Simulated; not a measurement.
Ti₂Ga:
```cif
data_Ga2Ti4
_chemical_formula_sum 'Ti4 Ga2'
_space_group_name_H-M_alt 'P63/mmc'
_space_group_IT_number 194
_space_group_name_Hall '-P 6c 2c'
_cell_length_a 4.53031
_cell_length_b 4.53031
_cell_length_c 5.46963
_cell_angle_alpha 90.000
_cell_angle_beta 90.000
_cell_angle_gamma 120.000
loop_
_atom_site_label
_atom_site_type_symbol
_atom_site_symmetry_multiplicity
_atom_site_Wyckoff_symbol
_atom_site_fract_x
_atom_site_fract_y
_atom_site_fract_z
_atom_site_occupancy
Ti1 Ti 2 d 0.66667 0.33333 0.25000 1
Ti2 Ti 2 a 0.00000 0.00000 0.00000 1
Ga1 Ga 2 c 0.33333 0.66667 0.25000 1
```

Relaxed at zero pressure with the unnamed program at the PBE level (PAW).

The volume is lowered by 9 % and shape and atoms relax at that volume. What pressure results, and how do the axes share the change?

13.6 GPa; a -2.9 %, b -2.9 %, c -3.5 %; the energy rises by 57 meV/atom.

Give the new structure.


Space group P6₃/mmc (No. 194); a = 4.4001 Å, b = 4.4001 Å, c = 5.2762 Å, α = 90.00°, β = 90.00°, γ = 120.00°

```csv
atom,site,symmetry,x,y,z
Ti,2d,-6m2,0.6667,0.3333,0.2500
Ti,2a,-3m.,0.0000,0.0000,0.0000
Ga,2c,-6m2,0.3333,0.6667,0.2500
```

The phase is kept; no other phase was compared at this pressure.

Space group P6_3/mmc. The workflow started from an entry of the Crystallography Open Database (COD). Its standing as an ambient phase is unchecked. Symmetry was held in the PBE relaxation; its stability against distortions is not shown here. The run is not spin-polarised. Axis ratios of metals converge slowly with the k-mesh, so a and c are less sure than the volume.

Potentials: the later of the program's two PAW sets.
